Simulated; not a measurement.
GeF₄:
```cif
data_F8Ge2
_chemical_formula_sum 'Ge2 F8'
_space_group_name_H-M_alt 'I-43m'
_space_group_IT_number 217
_space_group_name_Hall 'I -4 2 3'
_cell_length_a 5.16934
_cell_length_b 5.16934
_cell_length_c 5.16934
_cell_angle_alpha 90.000
_cell_angle_beta 90.000
_cell_angle_gamma 90.000
loop_
_atom_site_label
_atom_site_type_symbol
_atom_site_symmetry_multiplicity
_atom_site_Wyckoff_symbol
_atom_site_fract_x
_atom_site_fract_y
_atom_site_fract_z
_atom_site_occupancy
Ge1 Ge 2 a 0.00000 0.00000 0.00000 1
F1 F 8 c 0.18859 0.18859 0.18859 1
```
(The calculation used a cell of 5 atoms; values per cell refer to that cell.)

This is the LDA-relaxed structure.

Problem. All from LDA (plane waves, PAW), unless another level is named. Predict the Born charges (a third of the trace).

Solution. Ge +3.23, F -0.81 e.

Problem. Give the Bader charges.

Solution. Ge +2.62, F -0.66 e.

Problem. Next, the electronic dielectric constant ε∞ (DFPT)?

Solution. 2.08.

The first step of the workflow began from a Materials Project structure, measured or hypothetical; the Crystallography Open Database files this formula in space group No. 217, but the cells were not matched. Whether it is the stable phase at ambient conditions was not checked. The cell was relaxed with LDA under the symmetry of its start; whether a distortion lowers the energy is not shown. A crystal of weakly bound molecules computed without a dispersion correction: the cell and the soft elastic constants depend strongly on that. Spin–orbit coupling is left out wherever it is not named.

Potentials: the later of the program's two PAW sets.
